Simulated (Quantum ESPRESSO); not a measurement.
Field gradients of RbAlF$_{4}$ from PBE PAW (JTH datasets; density from pw.x of a modified build of Quantum ESPRESSO, gradients reconstructed from it by a script), 22.5 Ha, k-mesh 5×5×4 through Γ:

```xyz
12
Lattice="5.0911 0.0000 0.0000 0.0000 5.0911 0.0000 0.0000 0.0000 6.2880" Properties=species:S:1:pos:R:3 pbc="T T T"
Rb     2.5456     0.0000     3.1440
Rb     0.0000     2.5456     3.1440
Al     2.5456     2.5456     0.0000
Al     0.0000     0.0000     0.0000
F      2.5456     2.5456     1.7652
F      2.5456     2.5456     4.5229
F      0.0000     0.0000     4.5229
F      0.0000     0.0000     1.7652
F      1.0295     3.5751     0.0000
F      4.0616     1.5160     0.0000
F      1.5160     1.0295     0.0000
F      3.5751     4.0616     0.0000
```
The geometry is a computed Materials Project entry, not a measured one. It is RbAlF4 in P4/mbm; whether this form has been observed was not checked. Stability against distortions was not tested. Forces on the atoms reach 0.30 eV/Å at this level.

Vzz is the sum of three terms, each taken along its main axis: the smooth valence density, the ions (nucleus and frozen core) with the augmentation charges of all other spheres, and the all-electron minus smooth density in the atom's own sphere. The split hangs on the datasets.  Cores are frozen. Against all-electron runs on small test molecules, this scheme's |Vzz| missed by −7 % on Al, −6 to +4 % (−29 % in KF) on F. Rb had no test against all-electron runs.

| site | smooth valence density | ions and other spheres | own sphere | Vzz (a.u.) |
|---|---|---|---|---|
| Rb (atoms 1, 2) | 0.013 | -0.013 | [?] | [?] |
| Al (atoms 3, 4) | -0.075 | 0.037 | [?] | [?] |
| F1 (atoms 5, 6, 7, 8) | -0.102 | 0.218 | [?] | [?] |
| F2 (atoms 9, 10, 11, 12) | -0.160 | 0.370 | [?] | [?] |

Problem. Fill in the missing entries.

Solution. 
- Rb (atoms 1, 2), own sphere: 0.035
- Rb (atoms 1, 2), Vzz (a.u.): 0.035
- Al (atoms 3, 4), own sphere: -0.248
- Al (atoms 3, 4), Vzz (a.u.): -0.287
- F1 (atoms 5, 6, 7, 8), own sphere: 0.511
- F1 (atoms 5, 6, 7, 8), Vzz (a.u.): 0.628
- F2 (atoms 9, 10, 11, 12), own sphere: 0.967
- F2 (atoms 9, 10, 11, 12), Vzz (a.u.): 1.177
